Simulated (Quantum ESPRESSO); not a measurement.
```xyz
7
Lattice="5.3748 0.0000 0.0000 -2.6874 4.6547 0.0000 0.0000 0.0000 4.8653" Properties=species:S:1:pos:R:3 pbc="T T T"
Rb     2.6874     1.5516     0.0000
Sr     0.0000     0.0000     2.4326
C      0.0000     3.1032     2.4326
O      0.0000     4.4067     2.4326
O      1.1289     2.4514     2.4326
O     -1.1289     2.4514     2.4326
F      0.0000     0.0000     0.0000
```
The cell comes from the Materials Project (a computed structure). It is RbSrCO3F in P-6m2; whether this form has been observed was not checked. Stability against distortions was not tested. Forces on the atoms reach 0.34 eV/Å at this level.

A lattice sum over point charges, one formal value an element (Rb +1, Sr +2, C +4, O -2, F -1), with no Sternheimer factor, costs far less than a self-consistent run. Taken along the main axis of each site's self-consistent tensor, it gives:

```json
[
 {"site": "Rb (atom 1)", "V along that axis, point charges (a.u.)": "-0.029"},
 {"site": "Sr (atom 2)", "V along that axis, point charges (a.u.)": "0.002"},
 {"site": "C (atom 3)", "V along that axis, point charges (a.u.)": "0.385"},
 {"site": "F (atom 7)", "V along that axis, point charges (a.u.)": "0.053"}
]
```

**Question.** How do the values of PBE PAW (JTH datasets; density from pw.x of a modified build of Quantum ESPRESSO, gradients reconstructed from it by a script) compare?

**Answer.** 
```json
[
 {"site": "Rb", "Vzz, PAW (a.u.)": "-0.426", "PAW over point charges": "15"},
 {"site": "Sr", "Vzz, PAW (a.u.)": "-0.147", "PAW over point charges": "–"},
 {"site": "C", "Vzz, PAW (a.u.)": "0.368", "PAW over point charges": "1.0"},
 {"site": "F", "Vzz, PAW (a.u.)": "0.065", "PAW over point charges": "1.2"}
]
```
  Cores are frozen. Against all-electron runs on small test molecules, this scheme's |Vzz| missed by +9 % on C, −2 to +6 % on O, −6 to +4 % (−29 % in KF) on F. Rb, Sr had no test against all-electron runs.
